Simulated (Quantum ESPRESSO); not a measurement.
Cs₂NaScF₆, space group Fm-3m (No. 225):

```xyz
10
Lattice="0.0000 4.4964 4.4964 4.4964 0.0000 4.4964 4.4964 4.4964 0.0000" Properties=species:S:1:pos:R:3 pbc="T T T"
Cs     6.7447     6.7447     6.7447
Cs     2.2482     2.2482     2.2482
Na     4.4964     4.4964     4.4965
Sc     0.0000     0.0000     0.0000
F      2.0554     4.4965     4.4965
F      6.9375     4.4965     4.4965
F      4.4964     2.0554     4.4965
F      4.4964     6.9375     4.4965
F      4.4964     4.4965     2.0554
F      4.4965     4.4965     6.9375
```
The geometry is a computed Materials Project entry, not a measured one. It is Cs2NaScF6 in Fm-3m; whether this form has been observed was not checked. Stability against distortions was not tested. The run has no spin polarisation.

| site | Wyckoff letter | site symmetry |
|---|---|---|
| Cs | c | -43m |
| Na | b | m-3m |
| Sc | a | m-3m |
| F | e | 4mm |

Cores are frozen. Against all-electron runs on small test molecules, this scheme's |Vzz| missed by −6 to +4 % (−29 % in KF) on F.

**Question.** Where does symmetry force the field gradient to vanish or to be axial, and what does a PBE PAW density (pw.x of a modified build of Quantum ESPRESSO, JTH datasets) with the all-electron reconstruction of Petrilli and co-workers give?

**Answer.** 
```
site                                by symmetry  Vzz (a.u.)   η_Q
----  -----------------------------------------  ----------  ----
Cs                        vanishes (cubic site)           0     –
Na                        vanishes (cubic site)           0     –
Sc                        vanishes (cubic site)           0     –
F     axial, η = 0 (an axis of order 3 or more)       0.336  0.00
```
